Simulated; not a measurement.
## Relaxing a structure of AlCu

The start is a generated trial cell of AlCu in the AFLOW prototype AB_cF8_225_a_b (B1, as in NaCl). A full variable-cell relaxation at zero pressure is run with PBEsol (plane waves to 420 eV, PAW, scalar-relativistic). First-step values are on the input's coarse k-mesh.

Input (later rounds restart from its end on a renewed k-mesh):
Input:
```yaml
crystal:
  lattice:
    - [0, 2.3891817, 2.3891817]
    - [2.3891817, 0, 2.3891817]
    - [2.3891817, 2.3891817, 0]
  atoms:
    - { symbol: Cu, position: [0, 0, 0] }
    - { symbol: Al, position: [0.5, 0.5, 0.5] }
basis: { ecutwfc: 420, ecutrho_ratio: 4, xc_grid: 2, fft_grid_basis: typed }
kpoints: { mp_grid: { grid: [12, 12, 12] } }
hamiltonian:
  xc: pbesol
  dispersion: none
  pseudopotentials: { kind: paw }
scf: { occupations: { method: fermi_dirac, width: 0.05 } }
relax: { f_tol: 0.01, max_steps: 100, cell: { stress_tol: 0.02 } }
output: { forces: true, stress: true }
```

Question: By how much does the energy per atom fall from start to end?

Answer: 0.08 eV/atom.

Question: How does the volume per atom move from start to end?

Answer: +13.4 %, from 13.64 to 15.46 Å³/atom.

Question: How do the shortest distances between atoms change?

Answer: The closest pairs of elements (up to four, under 3.6 Å), start → end: Al–Cu 2.39 → 2.49 Å; Cu–Cu 3.38 → 3.52 Å; Al–Al 3.38 → 3.52 Å.

Question: What does it relax into? Give the structure.

Answer: 
Space group Fm-3m (No. 225); a = 4.9826 Å, b = 4.9826 Å, c = 4.9826 Å, α = 90.00°, β = 90.00°, γ = 90.00°

```csv
atom,site,symmetry,x,y,z
Cu,4a,m-3m,0.0000,0.0000,0.0000
Al,4b,m-3m,0.5000,0.5000,0.5000
```
(The calculation used a cell of 2 atoms; values per cell refer to that cell.)

The space group stays Fm-3m (No. 225) (the run could not lower it); the end is rock salt type, with 2 atoms in the primitive cell. Final values are on a 16×16×16 k-mesh of the relaxed cell. No spin polarisation in the result.

The run could not lose the symmetry of its start: the end is stationary, and may be a saddle point rather than a minimum.

All atoms sit on sites fixed by symmetry, so only the cell could relax.

The relaxed structure here is a generated cell of AlCu: the first start was made by placing the elements on the sites of a structure type, and the end was not matched to a known phase here, so it may be hypothetical.
